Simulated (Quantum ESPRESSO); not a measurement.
Field gradients of K2NaScF6 from the PAW reconstruction of the field gradient on a scalar-relativistic PBE ground state (a modified build of Quantum ESPRESSO, JTH datasets). The input of pw.x:

```
&CONTROL
  calculation = 'scf'
  prefix = 'x'
  pseudo_dir = './pseudo'
  outdir = './out'
  tprnfor = .true.
/
&SYSTEM
  ibrav = 0
  nat = 10
  ntyp = 4
  ecutwfc = 60
  ecutrho = 240
  occupations = 'fixed'
  nbnd = 44
/
&ELECTRONS
  conv_thr = 1e-11
/
ATOMIC_SPECIES
K 39.098 K.GGA_PBE-JTH.UPF
Na 22.990 Na.GGA_PBE-JTH.UPF
Sc 44.956 Sc.GGA_PBE-JTH.UPF
F 18.998 F.GGA_PBE-JTH.UPF
CELL_PARAMETERS angstrom
    0.000000000000     4.304855000000     4.304855000000
    4.304855000000     0.000000000000     4.304855000000
    4.304855000000     4.304855000000     0.000000000000
ATOMIC_POSITIONS crystal
K      0.250000000000     0.250000000000     0.250000000000
K      0.750000000000     0.750000000000     0.750000000000
Na     0.500000000000     0.500000000000     0.500000000000
Sc     0.000000000000     0.000000000000     0.000000000000
F      0.235830000000     0.235830000000     0.764170000000
F      0.764170000000     0.764170000000     0.235830000000
F      0.764170000000     0.235830000000     0.235830000000
F      0.235830000000     0.764170000000     0.764170000000
F      0.235830000000     0.764170000000     0.235830000000
F      0.764170000000     0.235830000000     0.764170000000
K_POINTS automatic
5 5 5 0 0 0
```
The geometry is a computed Materials Project entry, not a measured one. It is K2NaScF6 in Fm-3m; whether this form has been observed was not checked. Stability against distortions was not tested. The run has no spin polarisation.

Vzz is the sum of three terms, each taken along its main axis: the smooth valence density, the ions (nucleus and frozen core) with the augmentation charges of all other spheres, and the all-electron minus smooth density in the atom's own sphere. The split hangs on the datasets.  Cores are frozen. Against all-electron runs on small test molecules, this scheme's |Vzz| missed by −6 to +4 % (−29 % in KF) on F.

```tsv
site	smooth valence density	ions and other spheres	own sphere	Vzz (a.u.)
F (atoms 5, 6, 7, 8, 9, 10)	-0.285	0.332	___	___
```

**Question.** Complete the blanks.

**Answer.** 
- F (atoms 5, 6, 7, 8, 9, 10), own sphere: 0.160
- F (atoms 5, 6, 7, 8, 9, 10), Vzz (a.u.): 0.207
